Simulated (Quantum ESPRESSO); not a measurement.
```xyz
10
Lattice="7.6483 0.0000 0.0000 -3.8242 6.6237 0.0000 0.0000 0.0000 6.5099" Properties=species:S:1:pos:R:3 pbc="T T T"
Cs     3.8242     2.2079     1.6275
Cs     0.0000     4.4158     4.8824
Mg     0.0000     0.0000     3.2549
Mg     0.0000     0.0000     0.0000
Br     1.9868     5.5629     1.6275
Br     1.8374     1.0608     4.8824
Br     3.8242     4.5020     4.8824
Br     0.0000     2.1216     1.6275
Br    -1.9868     5.5629     1.6275
Br     5.8110     1.0608     4.8824
```
The geometry is a computed Materials Project entry, not a measured one. It is CsMgBr3 in P6₃/mmc; whether this form has been observed was not checked. Stability against distortions was not tested.

A lattice sum over point charges, one formal value an element (Cs +1, Mg +2, Br -1), with no Sternheimer factor, costs far less than a self-consistent run. Taken along the main axis of each site's self-consistent tensor, it gives:

```
site                          V along that axis, point charges (a.u.)
----------------------------  ---------------------------------------
Cs (atoms 1, 2)                                                -0.004
Mg (atoms 3, 4)                                                 0.022
Br (atoms 5, 6, 7, 8, 9, 10)                                   -0.022
```

Problem. How do the values of a PBE PAW density (pw.x of a modified build of Quantum ESPRESSO, JTH datasets) with the all-electron reconstruction of Petrilli and co-workers compare?

Solution. 
```csv
site,"Vzz, PAW (a.u.)",PAW over point charges
Cs,0.297,-80
Mg,-0.028,-1.3
Br,-1.088,49
```
Along that axis the sign differs on Cs, Mg.  Cores are frozen. Against all-electron runs on small test molecules, this scheme's |Vzz| missed by −5 % on Br. Cs, Mg had no test against all-electron runs. Spin–orbit coupling is left out, a limit on Cs.
